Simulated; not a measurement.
Is this CdHg₂Te₃ stable against decomposition?

Method: DFT PBE, scalar-relativistic, plane waves, PAW. All cells share a 420 eV cutoff and Γ-centred k meshes spaced at most about 0.3 Å⁻¹ (about 0.25 or finer for metals, 2π included). No spin polarisation.

The zero of energy is the elements' standard structures at the same level; no fitted shifts are applied. The references include crystalline Hg.

Temperature and zero-point effects are left out. The k mesh leaves some 4 meV/atom of noise in the energy of each metallic cell. These runs have no spin–orbit coupling, which can matter for Hg and Te. The reference form of Te is held partly by dispersion forces, which this level lacks.

The competitors are the elements and 8 reference phases of this chemical system (from databases or known types: Cd2Hg, Cd3Hg, CdHg, CdHg2, CdHg3, CdHgTe2, CdTe, HgTe), relaxed at the same level; other known phases may be missing.

The candidate was reached from: Cd and Hg ordered on wurtzite sites.

```cif
data_structure
_symmetry_space_group_name_H-M 'P6_3mc'
_symmetry_Int_Tables_number 186
_cell_length_a 4.6912
_cell_length_b 4.6912
_cell_length_c 23.0800
_cell_angle_alpha 90.000
_cell_angle_beta 90.000
_cell_angle_gamma 120.000
_cell_volume 439.88
loop_
_atom_site_label
_atom_site_type_symbol
_atom_site_symmetry_multiplicity
_atom_site_Wyckoff_symbol
_atom_site_fract_x
_atom_site_fract_y
_atom_site_fract_z
_atom_site_occupancy
Cd1 Cd 2 b 0.33333 0.66667 0.99983 1
Hg1 Hg 2 b 0.33333 0.66667 0.33358 1
Hg2 Hg 2 b 0.33333 0.66667 0.66656 1
Te1 Te 2 b 0.33333 0.66667 0.12461 1
Te2 Te 2 b 0.33333 0.66667 0.45881 1
Te3 Te 2 b 0.33333 0.66667 0.79160 1
```

Question: Where does it stand against these competitors?

Answer: Too close to call. Its formation energy is -0.262 eV/atom. The lowest competing mixture at this composition is this:

| phase | space group | source | share of atoms | ΔE_f (eV/atom) |
| --- | --- | --- | --- | --- |
| CdTe | F-43m (No. 216) | COD | 0.3333 | -0.464 |
| HgTe | F-43m (No. 216) | Materials Project | 0.6667 | -0.175 |

The candidate matches no cell in the subsets of the Crystallography Open Database and the Materials Project at hand.
